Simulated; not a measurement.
Hf2Si in space group R-3m (No. 166; Hf on 6c, Si on 3a) under volume change, DFT-LDA with PAW potentials, shape and atoms relaxed at each volume.

```tsv
V (Å³/atom)	E − E(relaxed) (meV/atom)	P (GPa)
17.930	67.7	13.16
18.522	28.6	8.14
19.113	6.8	3.78
19.704	0.0	0.00
20.295	6.2	-3.29
20.886	23.7	-6.14
21.477	51.0	-8.60
```

Question: What does a third-order Birch–Murnaghan fit give for V₀, B₀ and B′?

Answer: V₀ = 19.70 Å³/atom, B₀ = 117 GPa, B′ = 3.7.

The start of the workflow was typed in or built on a structure type; neither database checked (COD, Materials Project) lists it. Whether it is the stable phase at ambient conditions was not checked. Symmetry was held in the LDA relaxation; whether a distortion lowers the energy is not shown. The run is not spin-polarised. The volume moved by -41 % from the start of the relaxation. Scalar-relativistic: spin–orbit coupling is off unless named, which matters more the heavier the elements.

Potentials: the earlier of the program's two PAW sets. The files were generated under PBE; for other functionals the program regenerates the frozen cores, and for LDA and PBEsol the local potential too.
